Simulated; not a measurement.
RbAg3S2 in space group C2/m (No. 12; Pearson symbol mS24) at seven volumes, plane-wave PAW r²SCAN, shape and atoms relaxed at each. One row is withheld.

```csv
V (Å³/atom),P (GPa),gap on the k-mesh (eV)
21.139,4.39,0.60
21.836,2.62,0.60
22.533,?,?
23.230,0.00,0.59
23.927,-0.98,0.58
24.624,-1.74,0.57
25.321,-2.36,0.57
```

Fit the shown pressures and predict the withheld one.

P = (3/2)B₀(x^(7/2) − x^(5/2))[1 + (3/4)(B′ − 4)(x − 1)] with x = (V₀/V)^(2/3). Least squares on the six rows gives V₀ = 23.224 Å³/atom, B₀ = 35.4 GPa, B′ = 5.93. At V = 22.533, x = 1.0203 and P = 1.17 GPa. The run itself gave 1.19 GPa.

Do the same for the gap.

A parabola in y = ln(V/V₀) gives E_g = 0.59 + (-0.2)y + (-1)y² eV; at y = -0.0302 that is 0.59 eV. The run gave 0.60 eV.

The first step of the workflow began from a Materials Project structure, measured or hypothetical; the Crystallography Open Database copy checked does not list it. Whether it is the stable phase at ambient conditions was not checked. Symmetry was held in the r²SCAN relaxation; its stability against distortions is not shown here. No spin polarisation was allowed. Scalar-relativistic: spin–orbit coupling is off unless named, which matters more the heavier the elements.

Potentials: the later of the program's two PAW sets.
